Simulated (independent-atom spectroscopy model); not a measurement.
# X-ray reflectivity of Si₃N₄ / Ti / WS₂ / In / GaAs

Simulated: specular X-ray reflectivity by Parratt recursion with Névot-Croce roughness and Henke factors; no beam divergence or background; θ is the grazing angle of incidence, not 2θ. Photon energy 10000 eV; layers from the top.

```
layer  density (g/cm³)  thickness (nm)  roughness of its top (nm)
Si₃N₄             2.96             7.2                       0.58
   Ti             3.94            15.2                       0.59
  WS₂             6.87            9.26                       0.78
   In             6.56            25.1                       0.59
 GaAs             5.32       substrate                       0.32
```

(θ (°), log₁₀ R): (0.060, 0.00), (0.070, 0.00), (0.080, -0.01), (0.090, -0.01), (0.100, -0.01), (0.110, -0.01), (0.120, -0.01), (0.130, -0.01), (0.140, -0.01), (0.150, -0.02), (0.160, -0.02), (0.170, -0.02), (0.180, -0.03), (0.190, -0.04), (0.200, -0.05), (0.210, -0.07), (0.220, -0.11), (0.230, -0.20), (0.240, -0.47), (0.250, -1.11), (0.260, -0.71), (0.270, -0.48), (0.280, -0.59), (0.290, -1.08), (0.300, -1.50), (0.310, -1.74), (0.320, -2.41), (0.330, -2.29), (0.340, -2.21), (0.350, -2.49), (0.360, -2.17), (0.370, -1.81), (0.380, -1.73), (0.390, -1.87), (0.400, -2.19), (0.410, -2.42), (0.420, -2.34), (0.430, -2.37), (0.440, -2.73), (0.450, -4.25)

The reflectivity stays below one half from 0.24° on. Away from its ends the grid shows 4 minima deeper than 0.02 in log₁₀ R, and log₁₀ R is -4.3 at 0.45°.
